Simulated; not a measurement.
## Field gradients of Cs₃Al₂F₉ from run to run

Cell of run 1: an entry of the Crystallography Open Database (COD), taken as it stands.

Space group P6_3/mmc (No. 194); a = 6.2535, c = 14.7193 Å, γ = 120.00°.

```csv
site,Wyckoff,site symmetry,x,y,z
Cs1,2d,-6m2,0.3333,0.6667,0.7500
Cs3,4f,3m.,0.3333,0.6667,0.4267
Al,4e,3m.,0.0000,0.0000,0.1653
F11,6h,mm2,0.1405,0.2810,0.2500
F17,12k,.m.,0.2650,0.1325,0.0958
```

One atom of each set is listed.

Relaxed positions (PBE, cell held):

Cs1 (0.3333, 0.6667, 0.7500)
Cs3 (0.3333, 0.6667, 0.4359)
Al (0.0000, 0.0000, 0.1566)
F11 (0.1275, 0.2550, 0.2500)
F17 (0.2854, 0.1427, 0.0997)

All runs are DFT with the program (plane waves and PAW, scalar-relativistic unless spin–orbit coupling is named, Γ-centred meshes, Fermi–Dirac smearing where given) in this cell.

Run 1: PBE, atoms as given; 420 eV, 4×4×2 k-points, smearing 0.02 eV.
Run 2: PBE, atoms relaxed; 420 eV, 4×4×2 k-points, smearing 0.02 eV.
Run 3: r2SCAN, at the relaxed atoms; 500 eV, 4×4×2 k-points, smearing 0.02 eV.
Run 4: PBE, at the relaxed atoms; 550 eV, 4×4×2 k-points, smearing 0.02 eV.

```tsv
run	Cs1 V_zz (η)	Cs3 V_zz (η)	F11 V_zz (η)	F17 V_zz (η)
1	-2.73 (0.00)	7.55 (0.00)	7.48 (0.89)	7.27 (0.22)
2	-2.04 (0.00)	4.49 (0.00)	-6.58 (0.28)	6.81 (0.24)
3	-2.28 (0.00)	4.73 (0.00)	-6.63 (0.28)	6.75 (0.23)
4	?	?	?	?
```

V_zz in 10²¹ V/m²; 4 of the 5 sets of like atoms are followed.

Q: Estimate the row of run 4.

A: Cs1: -2.04 (0.00); Cs3: 4.49 (0.00); F11: -6.60 (0.28); F17: 6.84 (0.24). It lies nearest to run 2, from whose tensors on these sites it differs by 0.03 at most (largest principal value of the difference, on F17). Taken one at a time, the positions of the atoms (as given or relaxed) move the tensors on these sites by up to 5.10 (largest principal value of the change, on F11), the functional (r2SCAN with its higher cutoff) by 0.25 (Cs1), the cutoff by 0.03 (F17). On some sites the largest principal value moves to another axis from run to run, and the sign of V_zz can flip with it.

Without spin–orbit coupling (the program notes it for Cs) the gradients can shift by some per cent, and by up to a factor of two, as the program warns. The database positions were far from equilibrium, so the relaxed structure may not be the compound's real one. In runs 1, 3 the atoms aren't at the calculated equilibrium (largest force 3.8, 0.37 eV/Å). Run 1: The database positions are far from the calculated equilibrium, so these values describe the entry as written and may be far from the real compound's.

Run times: 4 timed runs behind this (inputs of 28 atoms) took 47 s to 2.5 min of wall time each, on 2 threads of Arm Neoverse N1. Launch command: `dft run input.yaml --threads 2 --pin off --max-ram 5120MiB --backend cpu --events-out ev --progress --plain --runs-dir out`. The hosts were shared, and the program was a development build.
